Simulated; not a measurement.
Total density of states per atom from plane-wave PAW PBE, in 0.25 eV bins, energy from the Fermi level:

```
E (eV) | states/eV/atom
    -4.05 |  0.00
    -3.80 |  0.28
    -3.55 |  0.37
    -3.30 |  0.38
    -3.05 |  0.40
    -2.80 |  0.41
    -2.55 |  0.43
    -2.30 |  0.45
    -2.05 |  0.47
    -1.80 |  0.50
    -1.55 |  0.55
    -1.30 | # 0.63
    -1.05 | # 0.83
    -0.80 | # 0.96
    -0.55 | ############################## 36.0
    -0.30 | ################# 20.6
    -0.05 | # 1.14
     0.20 | # 1.70
     0.45 | ## 2.74
     0.70 | ##### 5.43
     0.95 | ## 2.76
     1.20 | ## 1.93
     1.45 | # 1.00
     1.70 | # 1.50
     1.95 | ## 2.35
     2.20 | #### 4.41
     2.45 | # 0.78
```

**Question.** Which of these materials gives this?
A) Yb, P6/mmm layer
B) Au2Rh, P6/mmm layer
C) CuW2, P6/mmm layer
D) Au2Pt, P6/mmm layer

**Answer.** A, Yb, P6/mmm layer

The layer was typed in or built on a layer type; whether it exists free-standing was not checked. It is flat by the symmetry kept. The cell was relaxed with PBE under the symmetry of its start; whether a distortion lowers the energy is not shown. The workflow began spin-polarised and lost its moments. The 4f shell is in the valence and full, so it carries no moment. No Hubbard U is applied. Spin–orbit coupling is left out wherever it is not named.

Potentials: the later of the program's two PAW sets.
